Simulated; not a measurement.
Input and command of a calculation (plane waves; scalar-relativistic PAW potentials unless the input names others):

```yaml
crystal:
  lattice:
    - [-0.96049337, 0.96049337, 3.49792904]
    - [0.96049337, -0.96049337, 3.49792904]
    - [0.96049337, 0.96049337, -3.49792904]
  atoms:
    - { symbol: B, position: [0.0, 0.0, 0.0] }
    - { symbol: Pt, position: [0.6342834222, 0.6342834222, 0.0] }
    - { symbol: Pt, position: [0.3657165778, 0.3657165778, 0.0] }
basis:
  ecutwfc: 420
kpoints:
  mp_grid: { grid: [24, 24, 24] }
hamiltonian:
  xc: pbe
scf:
  occupations: { method: gaussian, width: 0.1 }
  max_iter: 50
output:
  forces: true
  eigenvalues: true
  stress: true
```

```bash
dft run input.yaml --threads 1 --pin off --max-ram 2560MiB --backend cpu --events-out ev --progress --plain --runs-dir out
```

Abridged log:
```
Basis set: ecut = 420 eV, 263 PW (Γ), FFT grids on a1+a3, a2+a3, a3, exchange–correlation on 30×30×54 points (8 copies of the dense FFT grid, shifted against one another)
Bands: 24, of which v1, the nominal top of the filled ones, is band 20 counted from 1 (19 counted from 0)
Symmetry: 16 space group operations
k-points: 1063 of 13824
SCF iter   1: F=—  HF=-25332.272831 eV  |F-HF|=—  |Δ(HF+E_count)|=         —  Δρ=1.93e0  dr2=5.61e2  ethr=1.77e-3  ⟨swp⟩=10.3  Hψ=185704  notcnv=0
SCF iter   2: F=—  HF=-25357.576574 eV  |F-HF|=—  |Δ(HF+E_count)|=    2.53e1  Δρ=1.92e0  dr2=9.80e2  ethr=1.77e-3  ⟨swp⟩=15.6  Hψ=241263  notcnv=0  defer=1393
SCF iter   3: F=—  HF=-25111.283174 eV  |F-HF|=—  |Δ(HF+E_count)|=    2.46e2  Δρ=4.31e-1  dr2=2.40e1  ethr=1.77e-3  ⟨swp⟩=10.6  Hψ=184628  notcnv=0  defer=521
SCF iter   4: F=—  HF=-25103.968724 eV  |F-HF|=—  |Δ(HF+E_count)|=    7.31e0  Δρ=6.85e-2  dr2=4.48e-1  ethr=1.77e-3  ⟨swp⟩=6.8  Hψ=88344  notcnv=0  defer=495
SCF iter   5: F=—  HF=-25103.838477 eV  |F-HF|=—  |Δ(HF+E_count)|=   1.30e-1  Δρ=1.86e-2  dr2=1.39e-2  ethr=1.15e-3  ⟨swp⟩=3.4  Hψ=50012  notcnv=0  defer=448
SCF iter   6: F=—  HF=-25103.837564 eV  |F-HF|=—  |Δ(HF+E_count)|=   9.13e-4  Δρ=4.25e-3  dr2=6.65e-4  ethr=3.56e-5  ⟨swp⟩=2.1  Hψ=40312  notcnv=0  defer=432
SCF iter   7: F=—  HF=-25103.837527 eV  |F-HF|=—  |Δ(HF+E_count)|=   3.75e-5  Δρ=6.65e-4  dr2=1.01e-5  ethr=1.71e-6  ⟨swp⟩=2.3  Hψ=39777  notcnv=0  defer=432
SCF iter   8: F=—  HF=-25103.837508 eV  |F-HF|=—  |Δ(HF+E_count)|=   1.88e-5  Δρ=5.70e-5  dr2=3.58e-7  ethr=2.59e-8  ⟨swp⟩=2.5  Hψ=43767  notcnv=0  defer=431
SCF iter   9: F=-25103.837508 eV  HF=-25103.837508 eV  |F-HF|=1.92e-8  |Δ(HF+E_count)|=   7.94e-8  Δρ=1.60e-5  dr2=2.35e-8  ethr=2.56e-10  ⟨swp⟩=11.4  Hψ=161815  notcnv=0
SCF 1 converged in 9 iterations: F = -25103.837508 eV  dr2 = 2.35e-8
SCF converged after 9 iterations
Free energy (F): -25103.837508 eV
Harris-Foulkes:  -25103.837508 eV  (|F-HF|=1.92e-8)
Internal energy: -25103.835294 eV  (E = F + TS)
E sigma→0 (E₀):  -25103.836401 eV
Entropy (-TS):   -0.002214 eV (-0.738 meV/atom)
Fermi energy:    73.127338 eV
--- Forces (eV/Å), atoms counted from 1 ---
  atom   1  B      0.00000000     0.00000000     0.00000000
  atom   2  Pt     0.00000000     0.00000000    28.99726696
  atom   3  Pt     0.00000000     0.00000000   -28.99726696
--- Stress (GPa, compression-positive) ---
     3361.933569       0.000000       0.000000
        0.000000    3361.933569       0.000000
        0.000000       0.000000    3225.589817
  P = ⅓ Tr σ = 3316.4857 GPa (33164.857 kbar)
```

Problem. The run was meant for a cell not far from equilibrium. Find the fault.

Solution. The fault is a lattice far too small (lattice vectors times 0.700). Setting it back cures it. The run converged all the same, with an energy at zero smearing 32.7 eV/atom above the reference's, pressure 3316.49 GPa, largest force 28.997 eV/Å, no gap on the mesh, so convergence alone doesn't show that an input is right. A reference run of the cell with lattice vectors -1.3721 1.3721 4.9970; 1.3721 -1.3721 4.9970; 1.3721 1.3721 -4.9970 Å and the atoms in their places converged, and the end of its own relaxation has pressure -0.02 GPa, largest force 0.001 eV/Å, no gap on the mesh.

The run took 39 s on 1 thread of Arm Neoverse V2, with other jobs on the host, peak memory 0.55 GiB.